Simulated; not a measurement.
Crystals of one structure type (rock salt) and one family of elements, relaxed and computed with an electronic-structure code at the PBEsol level (PAW).

```csv
crystal,gap (eV),electron conductivity mass (mₑ)
MgTe,0.45,0.21
BaTe,1.46,0.35
SrTe,1.57,0.33
BaO,1.84,?
CaSe,1.88,0.37
BaS,2.04,0.42
CaO,3.54,0.55
```

Q: Fit a straight line to ln m* against ln E_g and predict the withheld value.

A: Least squares on the 6 shown rows: ln m* = 0.46 × ln E_g + (-1.232), with a scatter of 5 %. For BaO this gives 0.39. The run itself gave 0.49, outside the scatter: the line misses something about this case.

Standing as an ambient phase not checked: MgTe, rock salt. All cells were relaxed under the symmetry of their starts (and spin orders); stability against distortions was not tested throughout. Spin–orbit coupling is left out wherever it is not named.

Potentials: the later of the program's two PAW sets.
